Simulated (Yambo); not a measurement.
BSE-type run in Yambo on HgO (space group Pnma, No. 62), at zero momentum.

Quantum ESPRESSO step (PBEsol, PseudoDojo standard norm-conserving files, scalar-relativistic):
```
&CONTROL
  calculation = 'nscf'
  pseudo_dir = './pseudo'
  outdir = './out'
/
&SYSTEM
  ibrav = 0
  nat = 8
  ntyp = 2
  ecutwfc = 84.0
  ecutrho = 336.0
  occupations = 'fixed'
  force_symmorphic = .true.
  nbnd = 105
/
&ELECTRONS
  conv_thr = 8e-09
  diago_full_acc = .true.
  diago_thr_init = 1e-08
/
ATOMIC_SPECIES
O 15.9990 O.upf
Hg 200.5920 Hg.upf
CELL_PARAMETERS angstrom
  6.671082682000   0.000000000000   0.000000000000
  0.000000000000   5.610520978000   0.000000000000
  0.000000000000   0.000000000000   3.623382607000
ATOMIC_POSITIONS crystal
O   0.863198905900   0.750000000000   0.075731048600
O   0.136801094100   0.250000000000   0.924268951400
O   0.636801094100   0.250000000000   0.575731048600
O   0.363198905900   0.750000000000   0.424268951400
Hg   0.614682529800   0.750000000000   0.747301460200
Hg   0.385317470200   0.250000000000   0.252698539800
Hg   0.885317470200   0.250000000000   0.247301460200
Hg   0.114682529800   0.750000000000   0.752698539800
K_POINTS automatic
2 4 4 0 0 0
```

Yambo input:
```
rim_cut
optics
bse
bss
dipoles
RandQpts= 1000000
RandGvec= 1 Ry
FFTGvecs= 40 Ry
BSKmod= "HARTREE"
BSEmod= "resonant"
BSSmod= "hs"
BSENGexx= 15 Ry
% KfnQP_E
 1.137 | 1.0 | 1.0 |
%
% BSEQptR
 1 | 1 |
%
% BSEBands
 25 | 62 |
%
% BEnRange
 0.0 | 10.1 | eV
%
% BDmRange
 0.15 | 0.15 | eV
%
BEnSteps= 202
% BLongDir
 1.0 | 0.0 | 0.0 |
%
BSHayTrs= -0.02
BSSNEig= 24
WRbsWF
```

From the report:

The dimension is k points × valence × conduction bands = 32 × 28 × 10 = 8960.
```
  [SLEPC] Approach                          : Krylov-Schur
  [SLEPC] Number of requested eigenvalues   :  24
  [SLEPC] Number of eigenvalues        [NEV]:  24
   [K] Dimension                                    :   8960
   [K] Bands                                        :   25   62
   [K] Exchange res                                 : yes
   [K] Correlation res                              : no
   [K] W interaction is bare                        : no
   [K] RL vectors exchange                          :   903
```

Spin-orbit coupling is not included.

Geometry relaxed with PBE+D3(BJ).
